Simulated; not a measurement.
ZnO:
```yaml
crystal:
  lattice:
    - [0.00000, 2.13251, 2.13251]
    - [2.13251, 0.00000, 2.13251]
    - [2.13251, 2.13251, 0.00000]
  atoms:
    - { symbol: Zn, position: [0.50000, 0.50000, 0.50000] }
    - { symbol: O, position: [0.00000, 0.00000, 0.00000] }
```

Relaxed with PBEsol.

Question: Give the optical modes at the zone centre with their infrared activity from DFPT, the unnamed program at the PBEsol level (PAW).

Answer: Transverse frequencies, without the LO–TO term; a row sums one degenerate level.

```csv
ω (cm⁻¹),degeneracy,IR ((D/Å)²/amu),activity,symmetry
234,3,31.15,IR,T1u
```

Question: How high does the top mode go among those that the LO–TO term moves?

Answer: 515 cm⁻¹ for q along x.

Space group Fm-3m (rock salt). This is a known high-pressure phase of the composition, computed here at zero pressure and temperature. The PBEsol relaxation kept the symmetry of its start; its stability against distortions is not shown here.

Potentials: the earlier of the program's two PAW sets. The files were generated under PBE; for other functionals the program regenerates the frozen cores, and for LDA and PBEsol the local potential too.
